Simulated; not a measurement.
## WC-type AcO

Method: PBEsol, scalar-relativistic; no spin polarisation; PAW, 600 eV, Γ-centred 10×10×10 mesh, 0.05 eV Gaussian smearing. The datasets are the program's generated set soft_2.

```cif
data_structure
_symmetry_space_group_name_H-M 'P 1'
_symmetry_Int_Tables_number 1
_cell_length_a 3.6095
_cell_length_b 3.6095
_cell_length_c 3.4282
_cell_angle_alpha 90.000
_cell_angle_beta 90.000
_cell_angle_gamma 120.000
_cell_volume 38.68
loop_
_atom_site_label
_atom_site_type_symbol
_atom_site_fract_x
_atom_site_fract_y
_atom_site_fract_z
_atom_site_occupancy
Ac1 Ac 0.00000 0.00000 0.00000 1
O1 O 0.66667 0.33333 0.50000 1
```

The start was a prototype's sites filled with these elements, not a measured cell.

The cell above was scaled in volume, and shape and atoms were relaxed at each volume within its symmetry. Energies are counted from the cell above.

Cell and atoms are those of this level's equilibrium.

| V (Å³/atom) | ΔE (meV/atom) | P (GPa) |
| --- | --- | --- |
| 18.57 | 10.0 | 4.4 |
| 18.95 | ? | ? |
| 19.34 | 0.0 | -0.1 |
| 19.73 | 2.5 | -2.0 |
| 20.11 | 9.3 | -3.7 |

(1) Fill in the withheld row.

(2) What do the points give for the equilibrium volume, the bulk modulus and its pressure derivative (third-order Birch–Murnaghan)?

Answers:

(1) ΔE (meV/atom): 2.3, P (GPa): 2.0.

(2) V0 = 19.33 Å³/atom, B0 = 99 GPa, B0′ = 4.3.

B0·V0 = 99.4 GPa × 19.33 Å³ = 12.00 eV/atom sets the scale: near the minimum ΔE ≈ ½ B0 V0 x², with x = V/V0 − 1, and a pressure of 1.0 GPa squeezes the volume by about 1 %. At the ends of the curve: x = −3.9 % predicts 9.3 meV/atom and the run gives 10.0; x = +4.1 % predicts 9.9 meV/atom and the run gives 9.3. Compression costs more and expansion less than the parabola says, since the crystal stiffens as it shrinks; B0′ measures that.

These numbers lack spin–orbit coupling. The cell is a metal with an odd number of electrons, and spin polarisation wasn't tried.

Wall times with 2 atoms in the input, where recorded: PBEsol fixed-volume relaxation (4 runs), 14 to 16 s each; PBEsol single point, 16 s. They ran on 4 threads of Arm Neoverse V2. Launch command: `dft run input.yaml --threads 4 --pin off --max-ram 4096MiB --backend cpu --events-out ev --progress --plain --runs-dir out`. Each time covers all that its run computed. The hosts were shared, and the program was a development build.
